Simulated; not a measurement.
Crystals of one structure type (rock salt) and one family of elements, relaxed and computed with an electronic-structure code at the PBEsol level (PAW).

| crystal | gap (eV) | electron conductivity mass (mₑ) |
|---|---|---|
| MgTe | 0.45 | 0.21 |
| BaTe | 1.46 | 0.35 |
| MgSe | 1.78 | 0.28 |
| CaSe | 1.88 | 0.37 |
| BaS | 2.04 | ? |
| SrO | 3.20 | 0.50 |
| CaO | 3.54 | 0.55 |

Fit a straight line to ln m* against ln E_g and predict the withheld value.

Least squares on the 6 shown rows: ln m* = 0.45 × ln E_g + (-1.269), with a scatter of 12 %. For BaS this gives 0.39. The run itself gave 0.42, within the scatter.

Standing as an ambient phase not checked: MgTe, rock salt. All cells were relaxed under the symmetry of their starts (and spin orders); stability against distortions was not tested throughout. Spin–orbit coupling is left out wherever it is not named.

Potentials: the later of the program's two PAW sets.
